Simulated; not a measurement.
MnGe:
```xyz
8
Lattice="4.8020 0.0000 0.0000 0.0000 4.8020 0.0000 0.0000 0.0000 4.8020" Properties=species:S:1:pos:R:3 pbc="T T T"
Mn     3.0638     0.6628     1.7381
Mn     4.1391     4.1391     4.1391
Mn     0.6628     1.7381     3.0638
Mn     1.7381     3.0638     0.6628
Ge     1.6438     4.0448     3.1582
Ge     0.7572     0.7572     0.7572
Ge     4.0448     3.1582     1.6438
Ge     3.1582     1.6438     4.0448
```
The run started spin-polarised and ended ferromagnetic.

Relaxed with r²SCAN.

### Question
Map the spin density (μB/Å³) on the plane through (0.862, 0.862, 0.862) spanned by u = [1, 0, 0] and v = [0, 1, 1] in lattice vectors, from the unnamed program at the r²SCAN level (PAW).

### Answer
x is the fraction of u, y of v (the angle between them is 90°; rows are the nearest grid lines); atoms in the plane: Mn at (0.00, 0.00), Ge at (0.30, 0.30).
```
|@#-.                 .-#@|
|#*-.                 .-*#|
|..                     ..|
|                         |
|                         |
|                         |
|                         |
|                         |
|                         |
|                         |
|                         |
|                         |
|                         |
|                         |
|                         |
|                         |
|                         |
|                         |
|                         |
|                         |
|                         |
|..                     ..|
|#*-.                 .-*#|
|@#-.                 .-#@|
```
Scale: ten equal steps from -0.047 (start of ' ') to 6.13 (end of '@'), in the order ' .:-=+*#%@'; x runs from 0.000 to 1.00, y from 0.000 (bottom) to 1.00 (top).

The density is the valence pseudo-density with augmentation charge, so density and ELF within about 1 Å of a nucleus are not all-electron values.

Space group P2_13. The workflow started from a Materials Project entry (that database holds measured and hypothetical structures alike); the Crystallography Open Database copy checked does not list it. Whether it is the stable phase at ambient conditions was not checked. The cell was relaxed with r²SCAN under the symmetry of its start; whether a distortion lowers the energy is not shown. The final state is ferromagnetic, chosen from 5 collinear starts compared on coarse meshes (ties went to the first, and starts can fall back to one state), not a proven ground state. Other orbital occupations within this spin state were not tried. For itinerant 3d metals, meta-GGAs of the SCAN family and hybrids are commonly reported to give too large moments.

Potentials: the later of the program's two PAW sets.
